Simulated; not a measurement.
Input:

Input:
```yaml
crystal:
  lattice:
    - [3.4148024871, 0.0, 0.0]
    - [-1.7074012435, 2.9573057027, 0.0]
    - [0.0, 0.0, 5.7890830012]
  atoms:
    - { symbol: Ti, position: [0.0, 0.0, 0.0] }
    - { symbol: S, position: [0.3333333333, 0.6666666667, 0.2421299497] }
    - { symbol: S, position: [0.6666666667, 0.3333333333, 0.7578700503] }
kpoints:
  mp_grid: { grid: [7, 7, 4] }
hamiltonian:
  xc: hse06
  pseudopotentials: { kind: paw }
scf:
  n_extra_bands: 6
  occupations: { method: fixed }
output:
  eigenvalues: true
  eigenstates:
    e_range: [-9.0, 8.2]
    kpoints:
      - [0.0, 0.0, 0.0]  # VBM
      - [0.0, 0.5, 0.5]  # CBM
      - [0.0, 0.0, 0.0]  # GAMMA
      - [0.0, 0.0, 0.5]  # A
      - [0.3333333333, 0.3333333333, 0.0]  # K
      - [0.3333333333, 0.3333333333, 0.5]  # H
      - [0.5, 0.0, 0.0]  # M
      - [0.5, 0.0, 0.5]  # L
```

Output (shortened):

```
Pseudopotential: Ti, paw, valence charge 12
Pseudopotential: S, paw, valence charge 6
Functional definition: HSE06
davidson cushion auto → on  (no smearing: the cushion is to keep the highest requested band from converging to the state above it …
Crystal: 3 atoms, lattice volume = 58.462 Å³
Basis set: ecut = 420 eV, 1135 PW (Γ)
Bands: 18, of which v1, the nominal top of the filled ones, is band 12 counted from 1 (11 counted from 0)
Symmetry: 12 space group operations
Space group: P-3m1 (ITA 164), of the structure as read, at distance tolerance 3.9e-5 Å
k-points: 28 of 196
SCF iter   1: F=—  HF=-4307.662448 eV  |F-HF|=—  |Δ(HF+E_count)|=         —  Δρ=4.60e-3  dr2=2.03e-2  ethr=1.77e-3  ⟨swp⟩=9.5  Hψ=2290  notcnv=0
preconditioner: auto → none
SCF iter   2: F=—  HF=-4307.677098 eV  |F-HF|=—  |Δ(HF+E_count)|=   1.47e-2  Δρ=1.09e-2  dr2=1.42e-1  ethr=8.46e-5  ⟨swp⟩=4.6  Hψ=1700  notcnv=0  defer=4
WARN: iter 2: σ=0 fill of 12 bands saw a band overlap (occupied 7.6243 eV > unoccupied 7.4671 eV) — on an unconverged iterate often a transient of an (band_overlap_at_count)
iter 3 solved again at ethr=4.19e-6 eV; its pass at ethr=8.46e-5 eV (dr2=1.01e-3 eV) is discarded
SCF iter   3: F=—  HF=-4307.660067 eV  |F-HF|=—  |Δ(HF+E_count)|=   1.70e-2  Δρ=9.44e-4  dr2=1.02e-3  ethr=4.19e-6  ⟨swp⟩=2.8  Hψ=2599  notcnv=0
SCF iter   4: F=—  HF=-4307.660106 eV  |F-HF|=—  |Δ(HF+E_count)|=   3.87e-5  Δρ=2.94e-4  dr2=2.24e-5  ethr=4.19e-6  ⟨swp⟩=2.9  Hψ=1156  notcnv=0
SCF iter   5: F=—  HF=-4307.660158 eV  |F-HF|=—  |Δ(HF+E_count)|=   5.22e-5  Δρ=7.13e-5  dr2=1.72e-6  ethr=9.33e-8  ⟨swp⟩=3.9  Hψ=1515  notcnv=0
SCF iter   6: F=—  HF=-4307.660162 eV  |F-HF|=—  |Δ(HF+E_count)|=   3.37e-6  Δρ=1.49e-5  dr2=2.42e-7  ethr=7.17e-9  ⟨swp⟩=3.6  Hψ=1488  notcnv=0
SCF iter   7: F=-4307.660162 eV  HF=-4307.660162 eV  |F-HF|=9.99e-9  |Δ(HF+E_count)|=   3.01e-8  Δρ=5.15e-6  dr2=2.10e-8  ethr=1.01e-9  ⟨swp⟩=3.0  Hψ=1188  notcnv=0
SCF 1 converged in 7 iterations: F = -4307.660162 eV  dr2 = 2.10e-8
the semilocal solve that the exchange loop of this hybrid SCF starts from is a metal's under the fill by count (scf.occupations.method …
Crystal: 3 atoms, lattice volume = 58.462 Å³
Exchange kernel: α = 0.2500, screened, ω = 0.2079 Å⁻¹, Wigner–Seitz truncation, v(0) = 1046.6832 eV·Å³, q-mesh 7×7×4, nearest image of the exchange supercell L …
Frozen-core exchange: fock
iter 1 solved again at ethr=3.70e-3 eV; its pass at ethr=1.00e-1 eV (dr2=8.89e-1 eV) is discarded
SCF iter   1: F=—  HF=-4308.552965 eV  |F-HF|=—  |Δ(HF+E_count)|=         —  Δρ=2.90e-2  dr2=9.92e-1  ethr=3.70e-3  ⟨swp⟩=4.0  Hψ=2411  notcnv=0
preconditioner: auto → none
SCF iter   2: F=—  HF=-4308.899818 eV  |F-HF|=—  |Δ(HF+E_count)|=   3.47e-1  Δρ=5.83e-2  dr2=4.29e0  ethr=3.70e-3  ⟨swp⟩=4.0  Hψ=1578  notcnv=0  recentre
WARN: iter 2: σ=0 fill of 12 bands saw a band overlap (occupied 7.2942 eV > unoccupied 7.1623 eV) — on an unconverged iterate often a transient of an (band_overlap_at_count)
SCF iter   3: F=—  HF=-4308.385138 eV  |F-HF|=—  |Δ(HF+E_count)|=   5.15e-1  Δρ=7.67e-3  dr2=5.81e-2  ethr=3.70e-3  ⟨swp⟩=3.7  Hψ=1342  notcnv=0
SCF iter   4: F=—  HF=-4308.384064 eV  |F-HF|=—  |Δ(HF+E_count)|=   1.07e-3  Δρ=7.24e-3  dr2=5.54e-2  ethr=2.16e-4  ⟨swp⟩=4.0  Hψ=1502  notcnv=0
SCF iter   5: F=—  HF=-4308.375706 eV  |F-HF|=—  |Δ(HF+E_count)|=   8.36e-3  Δρ=2.09e-3  dr2=7.21e-3  ethr=2.05e-4  ⟨swp⟩=2.0  Hψ=1120  notcnv=0
SCF iter   6: F=—  HF=-4308.395094 eV  |F-HF|=—  |Δ(HF+E_count)|=   1.94e-2  Δρ=1.44e-3  dr2=1.65e-3  ethr=1.89e-5  ⟨swp⟩=3.6  Hψ=1524  notcnv=0
SCF iter   7: F=—  HF=-4308.394832 eV  |F-HF|=—  |Δ(HF+E_count)|=   2.63e-4  Δρ=5.77e-4  dr2=5.47e-4  ethr=5.98e-6  ⟨swp⟩=2.0  Hψ=1120  notcnv=0
SCF iter   8: F=—  HF=-4308.395876 eV  |F-HF|=—  |Δ(HF+E_count)|=   1.04e-3  Δρ=8.40e-4  dr2=8.02e-4  ethr=1.11e-6  ⟨swp⟩=3.3  Hψ=1286  notcnv=0
SCF iter  10: F=-4308.395743 eV  HF=-4308.395743 eV  |F-HF|=3.44e-7  |Δ(HF+E_count)|=   7.61e-6  Δρ=1.95e-5  dr2=5.82e-6  ethr=1.85e-7  ⟨swp⟩=3.6  Hψ=1251  notcnv=0
SCF 2 stopped early in 10 iterations: F = -4308.395743 eV  dr2 = 5.82e-6
hybrid outer 1: dexx = +2.436e-2 eV, tail = 5.87e-5 eV
Crystal: 3 atoms, lattice volume = 58.462 Å³
Exchange kernel: α = 0.2500, screened, ω = 0.2079 Å⁻¹, Wigner–Seitz truncation, v(0) = 1046.6832 eV·Å³, q-mesh 7×7×4, nearest image of the exchange supercell L …
Frozen-core exchange: fock
SCF iter   1: F=—  HF=-4308.395066 eV  |F-HF|=—  |Δ(HF+E_count)|=         —  Δρ=7.67e-5  dr2=7.83e-6  ethr=1.22e-6  ⟨swp⟩=3.0  Hψ=1209  notcnv=0
preconditioner: auto → none
iter 2 solved again at ethr=1.15e-9 eV; its pass at ethr=2.65e-8 eV (dr2=2.76e-7 eV) is discarded
SCF iter   2: F=—  HF=-4308.395065 eV  |F-HF|=—  |Δ(HF+E_count)|=   8.93e-7  Δρ=2.80e-5  dr2=6.43e-7  ethr=1.15e-9  ⟨swp⟩=3.1  Hψ=2539  notcnv=0  defer=1
SCF iter   3: F=—  HF=-4308.395067 eV  |F-HF|=—  |Δ(HF+E_count)|=   1.84e-6  Δρ=2.70e-5  dr2=8.26e-7  ethr=1.15e-9  ⟨swp⟩=4.4  Hψ=1583  notcnv=0  defer=1
SCF iter   4: F=-4308.395067 eV  HF=-4308.395067 eV  |F-HF|=3.17e-9  |Δ(HF+E_count)|=   1.42e-7  Δρ=2.17e-6  dr2=1.10e-8  ethr=1.15e-9  ⟨swp⟩=3.2  Hψ=1286  notcnv=0
SCF 3 converged in 4 iterations: F = -4308.395067 eV  dr2 = 1.10e-8
hybrid outer 2: dexx = +1.969e-6 eV, tail = 4.09e-8 eV, Δε = 3.84e-3 eV (about 1.12e-4 eV left of the loop's levels)
NSCF: frozen V_eff on 8 k-points
hybrid SCF converged: 2 outer / 14 inner (+7 warm-up), last move |dexx| = 1.97e-6 eV, tail = 4.09e-8 eV
Stability not checked (fock_operator)
Free energy (F): -4308.395067 eV
Frozen-core exchange: fock
Harris-Foulkes:  -4308.395067 eV  (|F-HF|=3.17e-9)
Internal energy: -4308.395067 eV  (E = F + TS)
E sigma→0 (E₀):  -4308.395067 eV
Fermi energy:    7.207675 eV
--- Per-component energies (eV) ---
  E_band       = -269.797361
  E_kinetic    = 484.541980
  E_local      = -1623.769509  (includes V_loc(G=0)·N_el)
  E_nonlocal   = 59.380763
  E_hartree    = 662.414913
  E_xc         = -235.691635
  E_vxc        = -239.393745  (∫ρ·V_xc dr)
  E_exx        = -62.133701  (= α·E_x^exact, valence–valence)
  E_paw        = -2241.205803  (= ΣΔE_a)
  E_vpaw       = -151.116985  (= ΣTr[D̂ρ^β])
  E_aug_tail   = 0.000131  (compensation charges beyond the density's cutoff)
  E_ewald      = -1351.573571
  E_core_change = -0.358635  (= ΣΔE_core)
  E_smearing   =  0.000000  (= −TS)
  E_closure    =  0.000000  (closes the sum)
  Σ components = -4308.395067   (vs F -4308.395067, Δ=0.00e0)
  [band-id]    e_kinetic+e_local+e_nonlocal+2·e_hartree+e_vxc+2·e_exx+e_vpaw+e_augmentation_tail = -269.794941   (vs E_band -269.797361, Δ=2.42e-3)
--- Band table (eV; the first three rows and the last of 28) ---
  k-point 0: bands = ["-55.3568", "-29.9481", "-29.8827", "-29.8827", "-8.1264", "-6.2849", "1.2684", "3.8300", "3.8300", "6.9608", "7.2077", "7.2077", "8.3744", "8.3744", "9.0319", "11.5528", "11.5528", "14.0850"]
  k-point 1: bands = ["-55.3568", "-29.9481", "-29.8827", "-29.8827", "-7.9975", "-6.5167", "1.8408", "3.8471", "3.8471", "5.8555", "7.1362", "7.1362", "8.3686", "8.3686", "9.4225", "11.6812", "11.6812", "14.2301"]
  k-point 2: bands = ["-55.3568", "-29.9481", "-29.8827", "-29.8827", "-7.8214", "-6.7893", "2.7402", "3.8647", "3.8647", "4.6157", "7.0670", "7.0670", "8.3619", "8.3619", "9.6272", "11.8122", "11.8122", "14.4561"]
  k-point 27: bands = ["-55.3422", "-30.0029", "-29.9639", "-29.9194", "-6.1219", "-6.0883", "2.0177", "2.1800", "3.1943", "3.8223", "4.5882", "4.7421", "9.1516", "9.5144", "9.8238", "11.1809", "11.8733", "15.6779"]
```

Cost: about 2.8 core-minutes (a rough figure) on shared cores.

The points marked VBM and CBM come from a semilocal run.

The r²SCAN+D4 relaxation kept the symmetry of its start; phonons on a q-mesh show no instability. No spin polarisation was allowed.

Potentials: the later of the program's two PAW sets.

The program is a plane-wave DFT code.
